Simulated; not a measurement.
Input file for the unnamed code:

Unnamed-code input:
```yaml
crystal:
  lattice:
    - [2.9800001285, 0.0, 0.0]
    - [-1.4900000642, 2.5807558145, 0.0]
    - [0.0, 0.0, 5.62028]
  atoms:
    - { symbol: Cd, position: [0.3333333333, 0.6666666667, 0.75] }
    - { symbol: Cd, position: [0.6666666667, 0.3333333333, 0.25] }
kpoints:
  mp_grid: { grid: [13, 13, 6] }
hamiltonian:
  xc: r2scan
  pseudopotentials: { paw: { folder: ./paw }, kind: paw }
scf:
  occupations: { method: gaussian, width: 0.1 }
relax:
  f_tol: 0.02
  max_steps: 150
  cell: {}
output: { eigenvalues: true }
```

Output (shortened):

```
Relaxation: its limit of steps is 150 (relax.max_steps)
Pseudopotentials: kind: paw
Pseudopotential: Cd, paw, valence charge 20
Functional definition: r2SCAN
Crystal: 2 atoms, lattice volume = 43.224 Å³
Basis set: ecut = 500 eV, 1113 PW (Γ), exchange–correlation on 96×96×180 points (64 copies of the dense FFT grid, shifted against one another)
Bands: 24, of which v1, the nominal top of the filled ones, is band 20 counted from 1 (19 counted from 0)
Symmetry: 24 space group operations
Space group: P63/mmc (ITA 194), of the structure as read, at distance tolerance 3.5e-5 Å
k-points: 84 of 1014
PAW frozen core: Cd, regenerated for the run's functional
Initial density: superposition of atomic densities (chi_scale 0.1, normalization cell)
Initial wavefunctions: pseudopotential atomic-orbital guess
Eigensolver: davidson
Functional: x = r2scan, c = r2scan; τ floored in thin density (d = 2e-4 eV/Å³)
all-band conjugate gradients solve this SCF's bands
SCF 1 converged in 8 iterations: F = -16536.505501 eV  dr2 = 1.74e-8
relax step   1: F+E_penalty+E_count = -16536.50550135 eV  Δ(F+E_penalty+E_count) = +0.000e0 eV  max|allowed force component| = 8.327e-17 eV/Å  Δτ_max = 0.0000 Å  P = +0.359 GPa  Ω = 43.224 Å³  (8 SCF iters, dr2 threshold 1.00e-7 eV, accepted)
density extrapolation: transplant  |δρ|_rms = 2.022e-2 e/Å³  SAD shift = 1.410e-2 e/Å³
Crystal: 2 atoms, lattice volume = 43.573 Å³
Initial density: handed on by an earlier stage of this run
Initial wavefunctions: those handed on with the density
SCF 2 converged in 5 iterations: F = -16536.505424 eV  dr2 = 1.82e-9
relax step   2: F+E_penalty+E_count = -16536.50542401 eV  Δ(F+E_penalty+E_count) = +7.734e-5 eV  max|allowed force component| = 6.939e-17 eV/Å  Δτ_max = 0.0000 Å  P = -0.126 GPa  Ω = 43.573 Å³  energy of the carried Pulay correction = -3.290e-4 eV  (5 SCF …
density extrapolation: transplant  |δρ|_rms = 2.007e-2 e/Å³  SAD shift = 3.598e-3 e/Å³
Crystal: 2 atoms, lattice volume = 43.485 Å³
SCF 3 converged in 4 iterations: F = -16536.505547 eV  dr2 = 2.45e-8
relax step   3: F+E_penalty+E_count = -16536.50554677 eV  Δ(F+E_penalty+E_count) = -1.228e-4 eV  max|allowed force component| = 2.082e-16 eV/Å  Δτ_max = 0.0000 Å  P = -0.001 GPa  Ω = 43.485 Å³  energy of the carried Pulay correction = -2.460e-4 eV  (4 SCF …
Crystal: 2 atoms, lattice volume = 43.485 Å³
Initial wavefunctions: pseudopotential atomic-orbital guess (no wavefunctions were taken with the density)
SCF 4 converged in 5 iterations: F = -16536.505784 eV  dr2 = 5.18e-12
relax step   4: F+E_penalty+E_count = -16536.50578372 eV  Δ(F+E_penalty+E_count) = -2.370e-4 eV  max|allowed force component| = 2.405e-16 eV/Å  Δτ_max = 0.0000 Å  P =  0.000 GPa  Ω = 43.485 Å³  stress off target by 1.41e-2 GPa  SCF on the basis re-selected at …
SCF converged after 5 iterations
Stability not checked: this state was not tested for a lower state beside it, because too few of the mixer's solves of this state at the end of the SCF gave a …
Free energy (F): -16536.505784 eV
Harris-Foulkes:  -16536.505784 eV  (|F-HF|=1.82e-11)
Internal energy: -16536.503812 eV  (E = F + TS)
E sigma→0 (E₀):  -16536.504798 eV
Entropy (-TS):   -0.001972 eV (-0.986 meV/atom)
Fermi energy:    14.560836 eV
--- Per-component energies (eV) ---
  E_band       = -842.233734
  E_kinetic    = 881.669033
  E_local      = -5950.920976  (includes V_loc(G=0)·N_el)
  E_nonlocal   = 238.860667
  E_hartree    = 2773.152855
  E_xc         = -298.119154
  E_vxc        = -435.399122  (∫ρ·V_xc dr)
  E_paw        = -8239.739342  (= ΣΔE_a)
  E_vpaw       = -1152.953512  (= ΣTr[D̂ρ^β])
  E_aug_tail   = 0.000005  (compensation charges beyond the density's cutoff)
  E_vtau       = 30.204550  (kinetic-family band-sum trace: ∫τ·v_τ [+ j·A + Jᵃ·Aᵃ] dr)
  E_ewald      = -5940.277369
  E_core_change = -1.129529  (= ΣΔE_core)
  E_smearing   = -0.001972  (= −TS)
  E_closure    =  0.000000  (closes the sum)
  Σ components = -16536.505784   (vs F -16536.505784, Δ=0.00e0)
--- Forces (eV/Å), atoms counted from 1 ---
  atom   1  Cd     0.00000000     0.00000000     0.00000000
  atom   2  Cd     0.00000000     0.00000000     0.00000000
  max |Σ_I F_I| component: 1.85e-17 eV/Å
--- Stress (GPa, compression-positive) ---
       -0.007438       0.000000       0.000000
        0.000000      -0.007438       0.000000
        0.000000       0.000000       0.014115
  P = ⅓ Tr σ = -0.0003 GPa (-0.003 kbar)
  The stress holds the Pulay correction. Without it, at fixed plane waves, as pw.x and ABINIT print it: P = -0.1506 GPa
  The stress includes an estimate of the error left by incomplete SCF convergence (largest component -0.0001 GPa).
--- Band table (eV; the first three rows and the last of 84) ---
  k-point 0: bands = ["-91.5623", "-91.5611", "-51.7049", "-51.6852", "-51.6551", "-51.6551", "-51.6530", "-51.6530", "4.1674", "4.4435", "4.8302", "4.8302", "4.8816", "4.8816", "5.3450", "5.3450", "5.3725", "5.5953", "5.5953", "11.3498", "11.4721", …
  k-point 1: bands = ["-91.5624", "-91.5614", "-51.7036", "-51.6865", "-51.6549", "-51.6549", "-51.6531", "-51.6531", "4.1856", "4.4249", "4.8288", "4.8288", "4.8744", "4.8744", "5.3668", "5.3668", "5.5455", "5.5825", "5.5825", "9.6072", "13.4944", "23.7090", …
  k-point 2: bands = ["-91.5621", "-91.5616", "-51.7000", "-51.6901", "-51.6545", "-51.6545", "-51.6535", "-51.6535", "4.2357", "4.3740", "4.8296", "4.8296", "4.8570", "4.8570", "5.4215", "5.4215", "5.5449", "5.5449", "6.0628", "8.1051", "15.8293", "21.0729", …
  k-point 83: bands = ["-91.5569", "-91.5569", "-51.6977", "-51.6977", "-51.6904", "-51.6904", "-51.6849", "-51.6849", "4.6231", "4.6231", "4.8159", "4.8159", "4.9855", "4.9855", "5.1951", "5.1951", "5.5863", "5.5863", "14.6883", "14.6883", "16.6643", …
  band table: 24 of 24 bands, residual norms ≤ 1.0e-3 eV
--- Relaxed structure (3 steps of the walk, 3 accepted, 1 SCFs on fresh bases) ---
  F+E_penalty+E_count = -16536.50578372 eV   max|allowed force component| = 2.405e-16 eV/Å   (the final SCF, on the basis selected at the relaxed cell)
to start a new deck from the relaxed geometry:
  cell:  # Å, volume = 43.4845 Å³
    - [2.986093466168303, -2.8926696009416175e-11, 0.0]
    - [-1.4930467330591006, 2.586032799790942, -1.900050620698425e-19]
    - [0.0, -4.137863970822829e-19, 5.6311503047501255]
  atoms:
    - { symbol: Cd, position: [0.3333333333333334, 0.6666666666666666, 0.7500000000000001] }
    - { symbol: Cd, position: [0.6666666666666667, 0.33333333333333326, 0.25000000000000006] }
```

Cost: about 30 core-seconds (a rough figure) on shared cores.

Space group P6_3/mmc (hcp (Mg type)). The cell was relaxed with r²SCAN under the symmetry of its start. Scalar-relativistic: spin–orbit coupling is off unless named, which matters more the heavier the elements.

Potentials: the earlier of the program's two PAW sets. The files were generated under PBE; for other functionals the program regenerates the frozen cores, and for LDA and PBEsol the local potential too.

The unnamed code is a plane-wave DFT program.
